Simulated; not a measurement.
Relaxed InI (space group Cmcm):

```xyz
4
Lattice="2.4357 -6.5206 0.0000 2.4357 6.5206 0.0000 0.0000 0.0000 4.9326" Properties=species:S:1:pos:R:3 pbc="T T T"
In     2.4357     1.3802     3.6994
In     2.4357    -1.3802     1.2331
I      2.4357     4.6466     3.6994
I      2.4357    -4.6466     1.2331
```

Scan: atom 3 (I, nearest neighbour In at 3.266 Å; its periodic images, 4.9 Å or more away, move with it) is displaced along Cartesian z, direction (0.000, 0.000, 1.000) in Cartesian axes, by s. The other atoms stay.

Method: PBE (plane waves to 420 eV, PAW, scalar-relativistic). k mesh 6×6×6 (Γ-centred), Fermi-Dirac smearing 0.05 eV. Energies are smeared free energies. InI was relaxed with its symmetry unable to fall. Spin-orbit coupling is left out, though I is heavy. ΔE is measured from the undisplaced structure.

```csv
s (Å),ΔE (meV/cell)
-0.980,551
-0.784,315
-0.588,withheld
-0.392,62
-0.196,14
0.000,0
0.196,14
0.392,62
0.588,withheld
0.784,315
0.980,551
```

### Question
Fit an even polynomial form (powers 2, 4, 6) to the given rows and predict ΔE at s = -0.588.

### Answer
Least squares on the 9 given rows: ΔE = (359.3)·s² + (295.4)·s⁴ + (-75.13)·s⁶, in meV/cell with s in Å; root-mean-square residual 0.1 meV/cell. At -0.588 the fit gives 156 meV/cell; the calculation gives 157 meV/cell, so the interpolation is off by -1 (-0.6 %). The quadratic term alone would give 124 meV/cell.

(For displaced atoms, the force is minus the slope of the energy, and its curvature is a force constant, which sets phonon frequencies.)
